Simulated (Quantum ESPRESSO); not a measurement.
Electric field gradients in KCaCl$_{3}$ (changed cell)

```yaml
crystal:
  lattice:
    - [5.36655, 0.00000, 0.00000]
    - [0.00000, 5.36655, 0.00000]
    - [0.00000, 0.00000, 5.44746]
  atoms:
    - { symbol: K, position: [0.00000, 0.00000, 0.00000] }
    - { symbol: Ca, position: [0.50000, 0.50000, 0.50000] }
    - { symbol: Cl, position: [0.00000, 0.50000, 0.50000] }
    - { symbol: Cl, position: [0.50000, 0.00000, 0.50000] }
    - { symbol: Cl, position: [0.50000, 0.50000, 0.00000] }
```
The cell was made here from a computed Materials Project entry: strained by +1 % along the cube axis and by -0.5 % across it, atoms relaxed (PBE without dispersion, pw.x of a modified build of Quantum ESPRESSO, symmetry kept). The parent is KCaCl3 in Pm-3m; whether this form has been observed was not checked. Stability against distortions was not tested.

Convention: |Vzz| is the largest principal value, η_Q = (Vxx − Vyy)/Vzz, |C_Q| = |eQVzz/h|. Cores are frozen. Against all-electron runs on small test molecules, this scheme's |Vzz| missed by −3 to −9 % on Cl. Ca had no test against all-electron runs. The structure is static (0 K, no zero-point motion).

Quadrupole moments taken as inputs (sizes, barn, from the tables of PySCF and pymatgen): ³⁹K 0.0585, ⁴³Ca 0.0408, ³⁵Cl 0.0817.

**Question.** What do the calculations give at each independent site (field gradients by PBE PAW (JTH datasets; density from pw.x of Quantum ESPRESSO, gradients reconstructed from it by a script), 25 Ha, k-mesh 4×4×4 through Γ)?

**Answer.** 
```csv
site,site symmetry,Vzz (a.u.),η_Q,∣C_Q∣ (MHz)
K (atom 1),4/mmm,under 0.02,–,under 0.27 (³⁹K)
Ca (atom 2),4/mmm,0.055,0.00,0.53 (⁴³Ca)
"Cl1 (atoms 3, 4)",mmm,0.330,0.08,6.34 (³⁵Cl)
Cl2 (atom 5),4/mmm,0.353,0.00,6.77 (³⁵Cl)
```
